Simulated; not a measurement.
Crystals of one structure type (wurtzite) and one family of elements, relaxed and computed with DFT-PBEsol with PAW potentials; HSE06 gaps on those cells.

```json
[
 {"crystal": "GaAs", "gap (eV)": "0.43", "HSE06 gap (eV)": "1.40"},
 {"crystal": "BP", "gap (eV)": "0.83", "HSE06 gap (eV)": "1.65"},
 {"crystal": "BAs", "gap (eV)": "1.02", "HSE06 gap (eV)": "1.76"},
 {"crystal": "AlAs", "gap (eV)": "1.62", "HSE06 gap (eV)": "2.40"},
 {"crystal": "AlP", "gap (eV)": "1.82", "HSE06 gap (eV)": "2.66"},
 {"crystal": "GaN", "gap (eV)": "1.88", "HSE06 gap (eV)": "?"},
 {"crystal": "BN", "gap (eV)": "4.96", "HSE06 gap (eV)": "6.52"}
]
```

Task: Fit a straight line to E_g(HSE06) against E_g and predict the withheld value.

Result: Least squares on the 6 shown rows: E_g(HSE06) = 1.165 × E_g + (0.658), with a scatter of 0.13. For GaN this gives 2.85. The run itself gave 3.19, outside the scatter: the line misses something about this case.

Not the usual ambient phase: GaAs, wurtzite; BP, wurtzite; BAs, wurtzite; AlAs, wurtzite; AlP, wurtzite; BN, wurtzite. All cells were relaxed under the symmetry of their starts (and spin orders); stability against distortions was not tested throughout. Spin–orbit coupling is left out wherever it is not named.

Potentials: the later of the program's two PAW sets.
